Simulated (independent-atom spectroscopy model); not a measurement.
Calculated for a thin film: kinematic factor at the mean atomic weight, Rutherford cross section in the laboratory frame with L'Ecuyer screening, area = atoms × cross section. Energy loss, isotope splitting and nuclear resonances are left out, resolution is ideal, and atoms about as light as the ion give no peak. Conditions: 2.3 MeV ⁴He ions, scattering angle 170°.

Problem. Which composition gives this spectrum?

```
energy (keV)  relative intensity
         984                 5.0
        1466                35.5
        2019               100.0
```

In this model the signal per atom, relative to the largest, is 0.0287 for the peak at 984, 0.109 for the peak at 1466, 1.00 for the peak at 2019.

A. SbCl₄F
B. Sb₄Cl₁₃F₇
C. SbClF₈
D. Sb₂Cl₁₁F₅

Solution. B. Assignments: 984 F, 1466 Cl, 2019 Sb. Intensity over signal per atom gives F 5.0/0.0287 ≈ 180, Cl 35.5/0.109 ≈ 320, Sb 100.0/1.00 ≈ 100, in the ratio 7 : 13 : 4.
